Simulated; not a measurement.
SiH3N(CH3)2 on a (111) slab of Al (Fm-3m (No. 225)), 3 planes, outer planes Al (top) and Al (bottom), 1 a cell of 61.8 Å², relaxed and still whole (its atoms last):

```
Al Si N C H
1.0
     8.44864    0.00000    0.00000
    -4.22432    7.31673    0.00000
     0.00000    0.00000   24.59316
Al Si N C H
27 1 1 2 9
Direct
  0.22222 0.11111 0.32529
  0.22222 0.44444 0.32529
  0.22222 0.77778 0.32529
  0.55556 0.11111 0.32529
  0.55556 0.44444 0.32529
  0.55556 0.77778 0.32529
  0.88889 0.11111 0.32529
  0.88889 0.44444 0.32529
  0.88889 0.77778 0.32529
  0.44502 0.22282 0.42213
  0.44545 0.55591 0.42170
  0.44488 0.88888 0.42176
  0.77889 0.22285 0.42180
  0.77764 0.55597 0.42183
  0.77767 0.88808 0.42128
  0.11113 0.22286 0.42194
  0.11096 0.55494 0.42213
  0.11108 0.88879 0.42205
  0.66709 0.33351 0.51859
  0.66710 0.66674 0.51986
  0.66730 0.99942 0.51730
  0.00049 0.33366 0.51809
  0.00022 0.66696 0.51854
  0.00033 0.99978 0.51790
  0.33390 0.33370 0.51847
  0.33422 0.66717 0.51831
  0.33404 0.00024 0.51850
  0.71302 0.75960 0.66326
  0.73137 0.97069 0.66934
  0.90257 0.14116 0.66336
  0.57087 0.99165 0.67023
  0.89440 0.77891 0.67634
  0.65871 0.66993 0.60699
  0.56440 0.62802 0.70016
  0.92133 0.23507 0.69715
  0.01844 0.11665 0.66322
  0.90781 0.21206 0.62483
  0.58181 0.08555 0.70313
  0.55266 0.04748 0.63143
  0.44675 0.85932 0.67721
```

Method: DFT PBE+D3(BJ), scalar-relativistic, plane waves, PAW. Plane waves to 420 eV, a k mesh through Γ of 3×3×1 on the computed 40-atom cell and Gaussian smearing (0.10 eV); no spin polarisation. A dipole correction removes the field between periodic images along c.

It binds with 0.56 eV a molecule against the clean slab and the free molecule (no zero-point or thermal terms); its shortest contact is H–Al 2.15 Å. Take first-order desorption with no barrier to adsorption, no reaction on the face and an assumed prefactor of 10^13 s⁻¹.

Task: How long does a molecule stay at 400 K?

Result: τ = ν⁻¹·exp(E/k_BT) with k_BT = 0.0345 eV: E/k_BT = 16.2, so τ ≈ 1×10^-6 s. At about one hit a site a second (10⁻⁶ mbar) the coverage is near τ × 1 s⁻¹, so a layer needs roughly 9×10^-1 mbar.

Task: Where does its peak lie in a desorption experiment heated at 1 K/s?

Result: The peak obeys E/(k_B·T_p²) = (ν/β)·exp(−E/k_BT_p). Solving gives T_p ≈ 204 K (E/k_BT_p = 31.8). An error of 0.1 eV in E moves it by about 36 K, and larger molecules have larger prefactors, which lowers it.

Task: Is this physisorption or chemisorption?

Result: The tightest contact, H–Al 2.14 Å, is 1.41 times the sum of covalent radii, and deformation and lateral interaction add up to +0.01 eV; about 0.01 e cross the plane between them. This is physisorption.

Spin polarisation was left out, and a magnetic state may lie lower.

Wall-clock times, where recorded: PBE+D3(BJ) cell relaxation, 2.6 s on 2 threads; PBE+D3(BJ) single point (3 runs, 13 to 40 atoms), 8.9 to 35 s each on 4 threads; PBE+D3(BJ) relaxation (4 runs, 13 to 40 atoms), 14 s to 13 min each on 4 threads. They ran on various Arm Neoverse and Intel Xeon processors. Launch command of the longest: `dft run input.yaml --threads 4 --pin off --max-ram 10240MiB --backend cpu --events-out ev --progress --plain --runs-dir out`. This isn't a like-for-like benchmark. The hosts were shared, so the times are rough. The program was a development build.
